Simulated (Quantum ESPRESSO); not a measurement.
**Band energies of Rb₂Te**

```
Rb2Te
1.0
    0.00000     4.21483     4.21483
    4.21483     0.00000     4.21483
    4.21483     4.21483     0.00000
Rb Te
2 1
Cartesian
  2.10741   2.10741   2.10741
  6.32224   6.32224   6.32224
  0.00000   0.00000   0.00000
```

PBE (Quantum ESPRESSO, PseudoDojo norm-conserving, 82 Ry, without SOC); path ΓXWKΓLUWLK,UX; energies in eV from the valence-band maximum.

```csv
k (1/Å),point,band 13,band 14,band 15,band 16,band 17,band 18,band 19,band 20
0.00,Γ,-10.41,-8.58,-0.24,-0.24,-0.24,1.99,4.38,4.38
0.12,,-10.41,-8.55,-0.32,-0.23,-0.23,2.17,4.36,4.43
0.37,,-10.39,-8.42,-0.62,-0.12,-0.12,3.23,4.04,4.77
0.62,,-10.37,-8.32,-0.79,-0.02,-0.02,3.10,4.15,5.26
0.75,X,-10.35,-8.30,-0.80,0.00,0.00,3.02,4.03,5.40
0.87,,-10.35,-8.30,-0.75,-0.06,0.00,3.06,4.10,5.38
1.12,W,-10.36,-8.30,-0.42,-0.42,-0.01,3.18,4.65,4.65
1.38,K,-10.36,-8.30,-0.60,-0.22,-0.03,3.20,4.29,5.29
1.58,,-10.37,-8.33,-0.45,-0.33,-0.08,3.52,4.38,4.86
1.78,,-10.39,-8.41,-0.53,-0.18,-0.15,3.30,4.37,4.51
1.88,,-10.40,-8.47,-0.48,-0.19,-0.18,2.86,4.43,4.45
2.07,,-10.41,-8.56,-0.29,-0.24,-0.23,2.11,4.38,4.40
2.17,Γ,-10.41,-8.58,-0.24,-0.24,-0.24,1.99,4.38,4.38
2.28,,-10.41,-8.56,-0.29,-0.23,-0.23,2.13,4.40,4.40
2.49,,-10.44,-8.46,-0.50,-0.17,-0.17,2.95,4.50,4.50
2.71,,-10.49,-8.36,-0.60,-0.11,-0.11,3.71,4.46,4.70
2.82,L,-10.51,-8.35,-0.61,-0.10,-0.10,3.92,4.19,4.74
2.93,,-10.46,-8.34,-0.59,-0.14,-0.09,3.95,4.02,4.79
3.16,,-10.37,-8.31,-0.53,-0.28,-0.04,3.35,4.38,5.09
3.27,U,-10.36,-8.30,-0.60,-0.22,-0.03,3.20,4.29,5.29
3.41,,-10.36,-8.30,-0.55,-0.28,-0.02,3.19,4.39,4.98
3.54,W,-10.36,-8.30,-0.42,-0.42,-0.01,3.18,4.65,4.65
3.71,,-10.38,-8.31,-0.47,-0.35,-0.04,3.34,4.53,4.79
3.89,,-10.44,-8.34,-0.56,-0.19,-0.08,3.76,4.15,4.86
4.06,L,-10.51,-8.35,-0.61,-0.10,-0.10,3.92,4.19,4.74
4.22,,-10.44,-8.34,-0.57,-0.17,-0.08,3.84,4.10,4.83
4.37,,-10.38,-8.32,-0.52,-0.28,-0.05,3.43,4.37,5.03
4.52,K,-10.36,-8.30,-0.60,-0.22,-0.03,3.20,4.29,5.29
4.52,U,-10.36,-8.30,-0.60,-0.22,-0.03,3.20,4.29,5.29
4.61,,-10.35,-8.30,-0.71,-0.11,-0.01,3.10,4.16,5.46
4.78,X,-10.35,-8.30,-0.80,0.00,0.00,3.02,4.03,5.40
```

The PBE gap is indirect, 1.99 eV, from X to Γ; the smallest direct gap is 2.23 eV. Another valence extremum on the path lies within 0.02 eV, too close to call.

Without spin-orbit coupling, band edges of such heavy elements can be off by tenths of an eV.

Geometry relaxed with PBEsol.

The structure is a Materials Project entry; no match was found in the copy of COD used, and its stability was not checked.
